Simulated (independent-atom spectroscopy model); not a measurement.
# CeZn₂Au₄: electron backscattering and penetration

Material: CeZn₂Au₄, density 13.396 g/cm³ (from a DFT-relaxed cell). Monte Carlo simulation with 6000 electron tracks, free-atom Dirac elastic cross sections and the Joy-Luo stopping power; no straggling, secondaries or channelling.

Beam tilt 60° from the normal.

```
beam (keV)  backscatter coefficient  mean exit energy / beam energy  depth holding 99 % of tracks (nm)  median deposition depth (nm)  radius holding 90 % of exits (nm)
         5                     0.59                            0.79                                 85                            20                                 46
         7                     0.61                            0.80                                140                            32                                 75
        25                     0.62                            0.83                                960                           250                                510
```

Run: 0.87 s of CPU time on 1 thread of Intel(R) Xeon(R) Processor @ 2.60GHz (shared host), peak memory 0.87 GiB.
